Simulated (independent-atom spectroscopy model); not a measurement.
Simulated for a thin foil from relativistic binary-encounter-Bethe cross sections with tabulated yields, Coster-Kronig feeding and branching; no absorption or detector response. Only a fixed set of main lines is modelled (Kα, Kβ; from Sc Lℓ, Lη, Lα, Lβ1-4,6,15, Lγ1-3; from Gd Mα and Mβ, which are rough), and Siegbahn partners within 80 eV are merged at their weighted mean. Lines under 0.5 % are left out. Conditions: 100 keV beam, spectrum up to 10 keV.

Question: Every element of the compound shows at least one peak. Which elements are present, and in what ratio?

| energy (keV) | relative intensity |
| --- | --- |
| 0.446 | 4.8 |
| 0.454 | 1.6 |
| 0.500 | 4.1 |
| 0.510 | 1.2 |
| 0.511 | 19.0 |
| 0.518 | 6.6 |
| 0.525 | 100.0 |
| 0.572 | 25.8 |
| 0.581 | 8.1 |
| 0.590 | 1.7 |
| 0.652 | 1.8 |
| 4.950 | 45.6 |
| 5.412 | 45.4 |
| 5.427 | 6.0 |
| 5.947 | 5.8 |

In this model the signal per atom, relative to the largest, is 1.00 for the peak at 4.950, 0.994 for the peak at 5.412, 0.548 for the peak at 0.525.

Answer: VCrO₄. Assignments: 0.446 V Lℓ, 0.454 V Lη, 0.500 Cr Lℓ, 0.510 Cr Lη, 0.511 V Lα1,2, 0.518 V Lβ1, 0.525 O Kα1,2, 0.572 Cr Lα1,2, 0.581 Cr Lβ1, 0.590 V Lβ3,4, 0.652 Cr Lβ3,4, 4.950 V Kα1,2, 5.412 Cr Kα1,2, 5.427 V Kβ1,3, 5.947 Cr Kβ1,3. Intensity over signal per atom gives V 45.6/1.00 ≈ 46, Cr 45.4/0.994 ≈ 46, O 100.0/0.548 ≈ 180, in the ratio 1 : 1 : 4.
